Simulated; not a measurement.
## Magnetic orders of BaScO$_{3}$

Theory: DFT r2SCAN, scalar-relativistic, plane waves, PAW.

```
Ba Sc O
1.0
     4.21970    0.00000    0.00000
     0.00000    4.21970    0.00000
     0.00000    0.00000    4.21970
Ba Sc O
1 1 3
Direct
  0.00000 0.00000 0.00000
  0.50000 0.50000 0.50000
  0.50000 0.50000 0.00000
  0.50000 0.00000 0.50000
  0.00000 0.50000 0.50000
```

```
plane-wave cutoff                               : 500 eV
Γ-centred k-mesh                                : 8×8×8
occupation rule                                 : Gaussian smearing, 0.1 eV
list of starting moments (μB, in atom order)    : 0 0 0 1 1
check for lower electronic states after the SCF : off
```

All runs keep this geometry, which isn't relaxed for the lowest state (largest force there 0.000 eV/Å, pressure -3.5 GPa) and needn't be a stable compound; relaxing each order can shift differences of a few meV. A propagation vector, in units of the reciprocal vectors, doubles the cell, which takes an equally dense mesh. r2SCAN tends to overstate moments in metals, so a weak moment here may be absent in the real material. Site moments are spin moments in atom-centred spheres that scale with the neighbour distance. The states are those that the runs reached from these starts; a lower one can exist.

Problem. Order the starts by the energy of the state that they reach, lowest first.
A. no spin
B. ferromagnetic
C. antiferromagnetic, doubled cell, propagation vector (0, 0, 1/2)

Solution. B (0.00 meV/atom), C (13.7 meV/atom), A (19.2 meV/atom).

| start | ends | energy above lowest (meV/atom) | site moments (μB) | gap on mesh (eV) | P (GPa) |
| --- | --- | --- | --- | --- | --- |
| no spin | non-magnetic | 19.2 | none over 0.05 | metal | -3.8 |
| ferromagnetic | ferromagnetic | 0.00 | O +0.34 (×3) | metal | -3.5 |
| antiferromagnetic, doubled cell, propagation vector (0, 0, 1/2) | antiferromagnetic | 13.7 | O +0.26 (×2), O -0.26 (×2) | metal | -3.6 |

Symmetry holds off the tilts and polar distortions that many cubic perovskites undergo.

Timing: 3 timed runs behind this (r2SCAN single point; inputs of 5 to 10 atoms) needed 3.5 to 38 s of wall time each, on 2 threads (processor not recorded). The program was a development build.
